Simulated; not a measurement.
HfGeO$_{3}$ in space group P4mm (No. 99; Hf on 1b, Ge on 1a, O on 2c, O on 1b), r²SCAN (plane waves, PAW). The conduction-band minimum lies at Z, with 1 equivalent valley. Second derivatives d²E/dk² of the lowest band at one valley (eV·Å²), along Cartesian directions:

```csv
direction,d²E/dk²
[100],14.02
[010],14.02
[001],16.38
[110],14.01
[101],15.20
[011],15.20
```

Problem. Find the principal effective masses, the density-of-states mass and the conductivity mass.

Solution. Off-diagonal terms follow from H_xy = H[110] − (H_xx + H_yy)/2, and m*/mₑ = 7.620 eV·Å² over each eigenvalue: 0.47, 0.54, 0.54. One valley's DOS mass (m₁m₂m₃)^(1/3) = 0.52, conductivity mass 3/(Σ 1/mᵢ) = 0.51 mₑ.

Problem. What effective density of states Nc follows at 300 K for parabolic valleys?

Solution. Nc = 2.509e19 × 1 × (0.52)^(3/2) ≈ 9.4e18 cm⁻³.

The start of the workflow was typed in or built on a structure type; neither database checked (COD, Materials Project) lists it. Its standing as an ambient phase is unchecked. The r²SCAN relaxation kept the symmetry of its start; whether a distortion lowers the energy is not shown. The run is not spin-polarised. Scalar-relativistic: spin–orbit coupling is off unless named, which matters more the heavier the elements.

Potentials: the earlier of the program's two PAW sets. The files were generated under PBE; for other functionals the program regenerates the frozen cores, and for LDA and PBEsol the local potential too.

Edges and masses are those of Kohn–Sham bands, whose gap is no quasiparticle gap.
